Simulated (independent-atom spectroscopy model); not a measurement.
# YbGePd: calculated X-ray and electron spectroscopy data

Density 9.879 g/cm³ (from a DFT-relaxed cell); formula mass 352 g/mol; mass fractions Yb 49.2 %, Ge 20.6 %, Pd 30.2 %.

**Photoelectron survey.** Simulated without chemical shifts from Dirac-Slater cross sections, dipole angular factors and TPP-2M paths; analyser transmission is flat. The TPP-2M gap parameter is set to 0, which shortens the paths if the solid is an insulator. At this photon energy non-dipole terms are ignored and TPP-2M is extrapolated. Listed are full shells bound by more than 14 eV, with kinetic energy above 150 eV and area above 1 % of the strongest (a doublet is listed only if both partners pass the cuts on binding and kinetic energy, and then whole if its stronger partner passes 1 %); Auger lines and the 2s levels of N, O and F are left out, and shallow levels are bands in real solids.

Conditions: photon energy 9251.7 eV, 54.7° between source and analyser.

Peaks as binding energy (eV) (assignment, relative intensity): 24.1 (Yb 5p3/2, 3.2), 30.3 (Yb 5p1/2, 2.0), 50.9 (Pd 4p3/2, 3.4), 52.0 (Yb 5s, 2.6), 55.7 (Pd 4p1/2, 2.0), 87.1 (Pd 4s, 3.8), 120.8 (Ge 3p3/2, 3.2), 124.9 (Ge 3p1/2, 1.8), 180.1 (Ge 3s, 6.0), 182.4 (Yb 4d5/2, 12.3), 191.2 (Yb 4d3/2, 9.4), 335.2 (Pd 3d5/2, 3.7), 339.7 (Yb 4p3/2, 25.5), 340.5 (Pd 3d3/2, 2.7), 388.7 (Yb 4p1/2, 15.3), 480.5 (Yb 4s, 15.2), 532.3 (Pd 3p3/2, 20.7), 559.9 (Pd 3p1/2, 11.8), 671.6 (Pd 3s, 19.2), 1217.0 (Ge 2p3/2, 21.6), 1248.1 (Ge 2p1/2, 11.9), 1414.6 (Ge 2s, 35.0), 1528.0 (Yb 3d5/2, 56.5), 1576.0 (Yb 3d3/2, 42.3), 1950.0 (Yb 3p3/2, 100.0), 2173.0 (Yb 3p1/2, 57.3), 2398.0 (Yb 3s, 49.3), 3173.0 (Pd 2p3/2, 98.0), 3330.0 (Pd 2p1/2, 55.5), 3604.0 (Pd 2s, 71.5).

**X-ray fluorescence.** Calculated with the Sherman equation for a thick sample under monochromatic light: primary fluorescence only, ideal detector. Only a fixed set of main lines is modelled (Kα, Kβ; from Sc Lℓ, Lη, Lα, Lβ1-4,6,15, Lγ1-3; from Gd Mα and Mβ, which are rough), and Siegbahn partners within 80 eV are merged at their weighted mean. Lines under 1 keV or 0.3 % are left out.

Conditions: 20.216 keV photons, incidence 60°, take-off 40° from the surface.

| energy (keV) | assignment | relative intensity | depth (μm) |
| --- | --- | --- | --- |
| 1.522 | Yb Mα1,2 | 0.70 | 0.26 |
| 2.838 | Pd Lα1,2 | 0.41 | 0.49 |
| 6.545 | Yb Lℓ | 1.7 | 2.4 |
| 7.411 | Yb Lα1,2 | 49.4 | 3.1 |
| 7.580 | Yb Lη | 0.86 | 3.3 |
| 8.313 | Yb Lβ4 | 8.0 | 4.0 |
| 8.402 | Yb Lβ1 | 39.9 | 4.1 |
| 8.456 | Yb Lβ6 | 0.69 | 4.2 |
| 8.537 | Yb Lβ3 | 11.2 | 4.2 |
| 8.757 | Yb Lβ2,15 | 12.1 | 4.5 |
| 9.780 | Yb Lγ1 | 6.1 | 3.5 |
| 9.876 | Ge Kα1,2 | 100.0 | 3.6 |
| 10.121 | Yb Lγ2,3 | 3.6 | 3.1 |
| 10.980 | Ge Kβ1,3 | 13.4 | 3.4 |

The depth is the 1/e sampling depth of each line in this geometry.

**Electron mean free paths.** Computed with TPP-2M (inelastic) and free-atom Dirac partial waves (elastic, transport); the effective attenuation length for overlayers is L = λ(1 − 0.738 ω) with albedo ω = λ/(λ + λ_tr). The TPP-2M gap parameter is set to 0, which shortens the paths if the solid is an insulator. Both formulas are extrapolated above 2 keV.

TPP-2M valence count per formula unit: 22; free-electron plasmon energy 22.6 eV.

| energy (eV) | inelastic λ (nm) | elastic (nm) | transport (nm) | albedo | attenuation length (nm) |
| --- | --- | --- | --- | --- | --- |
| 100 | 0.472 | 0.269 | 1.10 | 0.301 | 0.367 |
| 200 | 0.600 | 0.396 | 1.39 | 0.301 | 0.467 |
| 300 | 0.747 | 0.488 | 1.57 | 0.323 | 0.569 |
| 1000 | 1.69 | 0.888 | 3.83 | 0.306 | 1.31 |
| 1010 | 1.70 | 0.892 | 3.88 | 0.305 | 1.32 |
| 1200 | 1.94 | 0.974 | 4.70 | 0.292 | 1.52 |
| 1400 | 2.18 | 1.05 | 5.58 | 0.281 | 1.73 |
| 1980 | 2.85 | 1.26 | 8.45 | 0.252 | 2.32 |
